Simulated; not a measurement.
TiS$_{2}$:
Space group P-3m1 (No. 164); a = b = 3.360 Å, c = 5.524 Å, α = β = 90.00°, γ = 120.00°

```
atom  site  symmetry       x       y       z
----  ----  --------  ------  ------  ------
Ti      1b      -3m.  0.0000  0.0000  0.5000
S       2d       3m.  0.3333  0.6667  0.2415
```
(The calculation used a cell of 9 atoms; values per cell refer to that cell.)

This is the PBE+D3(BJ)-relaxed structure.

**Question.** All from PBE+D3(BJ) in a plane-wave PAW code, unless another level is named. Estimate the electronic character.

**Answer.** metallic (no gap).

**Question.** Next, the formation energy from the elements (no fitted shifts)?

**Answer.** -1.34 eV/atom.

**Question.** And the density of states at the Fermi level?

**Answer.** 0.15 states/eV per atom (mean over ±0.08 eV).

The cell was relaxed with PBE+D3(BJ) under the symmetry of its start. The run is not spin-polarised. The references are the lowest solids computed at this level, not always the standard phases.

Potentials: the later of the program's two PAW sets.
